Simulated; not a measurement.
CuI (zinc blende, space group No. 216) under volume change, DFT-PBEsol with PAW potentials, shape and atoms relaxed at each volume.

| V (Å³/atom) | E − E(relaxed) (meV/atom) | P (GPa) | gap on the k-mesh (eV) |
|---|---|---|---|
| 23.832 | 39.7 | 5.95 | 1.46 |
| 24.618 | 16.5 | 3.59 | 1.36 |
| 25.403 | 3.9 | 1.63 | 1.26 |
| 26.189 | 0.0 | 0.00 | 1.17 |
| 26.975 | 3.4 | -1.35 | 1.09 |
| 27.760 | 12.9 | -2.47 | 1.02 |
| 28.546 | 27.3 | -3.40 | 0.95 |

Question: What does a third-order Birch–Murnaghan fit give for V₀, B₀ and B′?

Answer: V₀ = 26.19 Å³/atom, B₀ = 49.3 GPa, B′ = 5.2.

Question: How does the gap respond to pressure near equilibrium?

Answer: dE_g/d ln V ≈ -2.8 eV, so dE_g/dP = −(dE_g/d ln V)/B₀ ≈ 57 meV/GPa (for the gap sampled on this mesh).

Space group F-43m (zinc blende). The crystal was run in a tetragonal cell (I-4m2), whose relaxed shape is zinc blende to within a small tolerance. The run is not spin-polarised. Scalar-relativistic: spin–orbit coupling is off unless named, which matters more the heavier the elements.

Potentials: the later of the program's two PAW sets.
